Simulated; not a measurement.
The relaxed structure here is a generated cell of Cr: the first start was made by placing the elements on the sites of a structure type, and the end was not matched to a known phase here, so it may be hypothetical. Known forms of Cr include space group No. 229.

A relaxed structure of Cr. All values below come from PBE (plane waves to 420 eV, PAW, scalar-relativistic).

```cif
data_Cr2
_chemical_formula_sum 'Cr2'
_space_group_name_H-M_alt 'P 1'
_space_group_IT_number 1
_cell_length_a 3.60305
_cell_length_b 3.60305
_cell_length_c 3.60305
_cell_angle_alpha 60.000
_cell_angle_beta 60.000
_cell_angle_gamma 60.000
loop_
_space_group_symop_operation_xyz
  'x, y, z'
loop_
_atom_site_label
_atom_site_type_symbol
_atom_site_fract_x
_atom_site_fract_y
_atom_site_fract_z
_atom_site_occupancy
Cr1 Cr 0.25000 0.25000 0.25000 1
Cr2 Cr 0.00000 0.00000 0.00000 1
```

Determine the symmetry and give the standard cell with its independent sites.

Space group Fd-3m, origin choice 1 (No. 227); a = 5.095 Å, b = 5.095 Å, c = 5.095 Å, α = 90.00°, β = 90.00°, γ = 90.00°

```tsv
atom	site	symmetry	x	y	z
Cr	8b	-43m	0.5000	0.5000	0.5000
```

This is the diamond type.

Give the shortest distances between elements (the closest pairs, up to four, under 3.6 Å).

Cr–Cr 2.21 Å.

| Property | Result |
|---|---|
| Volume per atom | 16.54 Å³ |
| Band gap | no gap (metallic) |
| Density of states at the Fermi level | about 2.0 states/eV/atom (0.05 eV Fermi–Dirac broadening, 16×16×16 k-mesh) |
| Magnetic moment | zero (the starting moments vanished) |

No spin polarisation in the result: the starting moments vanished. A magnetic state may lie lower.

The run could not lower the symmetry of its start; a shaken copy of this end point relaxes with PBE to Im-3m (No. 229), 2.17 eV/atom lower.
